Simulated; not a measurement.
Input file for the program:

Input:
```yaml
crystal:
  lattice:
    - [-3.1908506731, 3.1908506731, 6.399900482]
    - [3.1908506731, -3.1908506731, 6.399900482]
    - [3.1908506731, 3.1908506731, -6.399900482]
  atoms:
    - { symbol: Mg, position: [0.75, 0.25, 0.5] }
    - { symbol: Mg, position: [0.0, 0.0, 0.0] }
    - { symbol: Cd, position: [0.25, 0.75, 0.5] }
    - { symbol: Cd, position: [0.5, 0.5, 0.0] }
    - { symbol: Te, position: [0.6280788393, 0.625, 0.5030788393] }
    - { symbol: Te, position: [0.375, 0.8780788393, 0.0030788393] }
    - { symbol: Te, position: [0.1219211607, 0.125, 0.4969211607] }
    - { symbol: Te, position: [0.875, 0.3719211607, 0.9969211607] }
kpoints:
  mp_grid: { grid: [6, 6, 6] }
  band_path:
    path:
      - [[0.0, 0.0, 0.0], [0.0, 0.0, 0.5], [0.25, 0.25, 0.25], [0.0, 0.5, 0.0], [0.0, 0.0, 0.0], [0.5, 0.5, -0.5], [0.312145048, 0.687854952, -0.312145048]]  # Γ-X-P-N-Γ-M-S
      - [[-0.312145048, 0.312145048, 0.312145048], [0.0, 0.0, 0.0]]  # S_0-Γ
      - [[0.0, 0.0, 0.5], [-0.124290096, 0.124290096, 0.5]]  # X-R
      - [[0.5, 0.5, -0.124290096], [0.5, 0.5, -0.5]]  # G-M
      - [VBM, CBM]
    npoints: 12
basis: { xc_grid: 2 }
hamiltonian:
  xc: lda
  pseudopotentials: { kind: paw }
scf:
  n_extra_bands: 16
  convergence: { dr2_threshold: 0.0000000001 }
  occupations: { method: fixed }
checkpoint: { write: static.run }
output:
  forces: true
  stress: true
  eigenvalues: true
  cutoff_correction: 700 eV
  dos:
    e_range: [-15.0, 12.0]
    de: 0.05
    nscf_kmesh: { grid: [9, 9, 9] }
    projected: { site_lists: { cell: [Cd, Mg, Te] } }
```

Output (shortened):

```
Pseudopotential: Mg, paw, valence charge 10
Pseudopotential: Cd, paw, valence charge 20
Pseudopotential: Te, paw, valence charge 16
Functional definition: SPW92
Crystal: 8 atoms, lattice volume = 260.643 Å³
Basis set: ecut = 420 eV, 5045 PW (Γ), exchange–correlation on 108×108×108 points (8 copies of the dense FFT grid, shifted against one another)
Bands: 78, of which v1, the nominal top of the filled ones, is band 62 counted from 1 (61 counted from 0)
Symmetry: 8 space group operations
Space group: I-42d (ITA 122), of the structure as read, at distance tolerance 6.4e-5 Å
k-points: 30 of 216 (time reversal used)
SCF iter   1: F=—  HF=-47352.603853 eV  |F-HF|=—  |Δ(HF+E_count)|=         —  Δρ=5.89e-3  dr2=5.78e-2  ethr=1.77e-3  ⟨swp⟩=5.0  Hψ=7232  notcnv=0  defer=416
preconditioner: auto → Resta (q_TF=auto, 2.411 Å⁻¹)
SCF iter   2: F=—  HF=-47352.581178 eV  |F-HF|=—  |Δ(HF+E_count)|=   2.27e-2  Δρ=2.38e-3  dr2=1.05e-2  ethr=4.66e-5  ⟨swp⟩=2.0  Hψ=4560  notcnv=0  defer=420
SCF iter   3: F=—  HF=-47352.579231 eV  |F-HF|=—  |Δ(HF+E_count)|=   1.95e-3  Δρ=7.16e-4  dr2=1.09e-3  ethr=8.50e-6  ⟨swp⟩=2.1  Hψ=3663  notcnv=0  defer=420
SCF iter   4: F=—  HF=-47352.579261 eV  |F-HF|=—  |Δ(HF+E_count)|=   2.97e-5  Δρ=1.82e-4  dr2=9.59e-5  ethr=8.76e-7  ⟨swp⟩=2.0  Hψ=2340  notcnv=0  defer=415
SCF iter   5: F=—  HF=-47352.579273 eV  |F-HF|=—  |Δ(HF+E_count)|=   1.16e-5  Δρ=4.97e-5  dr2=7.98e-6  ethr=7.73e-8  ⟨swp⟩=2.0  Hψ=3780  notcnv=0  defer=339
SCF iter   6: F=—  HF=-47352.579219 eV  |F-HF|=—  |Δ(HF+E_count)|=   5.38e-5  Δρ=1.22e-5  dr2=5.54e-7  ethr=6.43e-9  ⟨swp⟩=2.0  Hψ=2699  notcnv=0  defer=307
SCF iter   7: F=—  HF=-47352.579219 eV  |F-HF|=—  |Δ(HF+E_count)|=   2.98e-7  Δρ=3.19e-6  dr2=3.18e-8  ethr=4.47e-10  ⟨swp⟩=3.0  Hψ=3840  notcnv=0  defer=307
SCF iter   8: F=—  HF=-47352.579219 eV  |F-HF|=—  |Δ(HF+E_count)|=  2.62e-10  Δρ=8.93e-7  dr2=2.66e-9  ethr=2.57e-11  ⟨swp⟩=2.0  Hψ=3840  notcnv=0  defer=307
SCF iter  10: F=-47352.579219 eV  HF=-47352.579219 eV  |F-HF|=1.46e-11  |Δ(HF+E_count)|=  1.02e-10  Δρ=4.96e-8  dr2=9.84e-12  ethr=1.00e-12  ⟨swp⟩=14.8  Hψ=14359  notcnv=0
SCF 1 converged in 10 iterations: F = -47352.579219 eV  dr2 = 9.84e-12
NSCF: frozen V_eff on 30 k-points
NSCF: frozen V_eff on 30 k-points
NSCF: frozen V_eff on 22 k-points
NSCF: frozen V_eff on 6 k-points
NSCF: frozen V_eff on 4 k-points
NSCF: frozen V_eff on 3 k-points
NSCF: frozen V_eff on 3 k-points
NSCF: frozen V_eff on 3 k-points
NSCF: frozen V_eff on 125 k-points
NSCF: frozen V_eff on 75 k-points
SCF converged after 10 iterations
Free energy (F): -47352.579219 eV
Harris-Foulkes:  -47352.579219 eV  (|F-HF|=1.46e-11)
Internal energy: -47352.579219 eV  (E = F + TS)
E sigma→0 (E₀):  -47352.579219 eV
Estimated correction to a cutoff of 700 eV: -0.009566 eV
Fermi energy:    6.060206 eV
--- Per-component energies (eV) ---
  E_band       = -2918.543659
  E_kinetic    = 1892.185485
  E_local      = -17673.002136  (includes V_loc(G=0)·N_el)
  E_nonlocal   = -942.940979
  E_hartree    = 8708.992441
  E_xc         = -904.737068
  E_vxc        = -938.195865  (∫ρ·V_xc dr)
  E_paw        = -26479.944634  (= ΣΔE_a)
  E_vpaw       = -2674.574181  (= ΣTr[D̂ρ^β])
  E_aug_tail   = -0.000890  (compensation charges beyond the density's cutoff)
  E_ewald      = -11957.680180
  E_core_change = 4.548741  (= ΣΔE_core)
  E_smearing   =  0.000000  (= −TS)
  E_closure    = 0.000000  (closes the sum)
  Σ components = -47352.579219   (vs F -47352.579219, Δ=0.00e0)
  [band-id]    e_kinetic+e_local+e_nonlocal+2·e_hartree+e_vxc+e_vpaw+e_augmentation_tail = -2918.543683   (vs E_band -2918.543659, Δ=-2.33e-5)
--- Forces (eV/Å), atoms counted from 1 ---
  atom   1  Mg     0.00000000     0.00000000     0.00000000
  atom   2  Mg     0.00000000     0.00000000     0.00000000
  atom   3  Cd     0.00000000     0.00000000     0.00000000
  atom   4  Cd     0.00000000     0.00000000     0.00000000
  atom   5  Te     0.00000000    -0.00007377     0.00000000
  atom   6  Te    -0.00007377     0.00000000     0.00000000
  atom   7  Te     0.00000000     0.00007377     0.00000000
  atom   8  Te     0.00007377     0.00000000     0.00000000
  max |Σ_I F_I| component: 1.31e-17 eV/Å
--- Stress (GPa, compression-positive) ---
       -0.000286       0.000000       0.000000
        0.000000      -0.000286       0.000000
        0.000000       0.000000       0.000391
  P = ⅓ Tr σ = -0.0001 GPa (-0.001 kbar)
--- Band table (eV; the first three rows and the last of 30) ---
  k-point 0: bands = ["-95.5963", "-95.5963", "-68.5205", "-68.5205", "-56.7385", "-56.7385", "-56.7385", "-56.7385", "-56.7375", "-56.7374", "-35.9475", "-35.9475", "-35.9475", "-35.9475", "-35.9473", "-35.9473", "-29.4969", "-29.4965", "-29.4960", …
  k-point 1: bands = ["-95.5963", "-95.5963", "-68.5205", "-68.5205", "-56.7385", "-56.7385", "-56.7385", "-56.7385", "-56.7375", "-56.7374", "-35.9475", "-35.9475", "-35.9475", "-35.9475", "-35.9473", "-35.9473", "-29.4968", "-29.4965", "-29.4961", …
  k-point 2: bands = ["-95.5963", "-95.5963", "-68.5205", "-68.5205", "-56.7385", "-56.7385", "-56.7385", "-56.7385", "-56.7375", "-56.7374", "-35.9475", "-35.9475", "-35.9475", "-35.9475", "-35.9473", "-35.9473", "-29.4966", "-29.4964", "-29.4962", …
  k-point 29: bands = ["-95.5963", "-95.5963", "-68.5205", "-68.5205", "-56.7385", "-56.7385", "-56.7385", "-56.7385", "-56.7375", "-56.7375", "-35.9475", "-35.9475", "-35.9475", "-35.9475", "-35.9473", "-35.9473", "-29.4968", "-29.4968", "-29.4960", …
```

Cost: roughly 8 core-minutes on shared cores.

The first step of the workflow began from a Materials Project structure, measured or hypothetical; the Crystallography Open Database copy checked does not list it. Its standing as an ambient phase is unchecked. Symmetry was held in the LDA relaxation; of distortions, only those at the zone centre were tested. Spin–orbit coupling is left out wherever it is not named.

Potentials: the later of the program's two PAW sets.

The program is a plane-wave DFT code.
